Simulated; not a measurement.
TiPbO3 (cubic perovskite, Pm-3m) at seven volumes, PBEsol (plane waves, PAW), scaled uniformly. One row is withheld.

```tsv
V (Å³/atom)	P (GPa)
10.960	22.18
11.321	13.54
11.682	6.21
12.043	-0.01
12.405	-5.29
12.766	-9.77
13.127	?
```

### Question
Fit the shown pressures and predict the withheld one.

### Answer
Third-order Birch–Murnaghan: P = (3/2)B₀(x^(7/2) − x^(5/2))[1 + (3/4)(B′ − 4)(x − 1)] with x = (V₀/V)^(2/3). Least squares on the six rows gives V₀ = 12.043 Å³/atom, B₀ = 190.8 GPa, B′ = 4.46. At V = 13.127, x = 0.9442 and P = -13.58 GPa. The run itself gave -13.57 GPa.

This is a known high-temperature phase of the composition, computed here at zero pressure and temperature. Symmetry was held in the PBEsol relaxation. At this level the phase is dynamically unstable (imaginary phonons). No spin polarisation was allowed. Spin–orbit coupling is left out wherever it is not named.

Potentials: the earlier of the program's two PAW sets. The files were generated under PBE; for other functionals the program regenerates the frozen cores, and for LDA and PBEsol the local potential too.
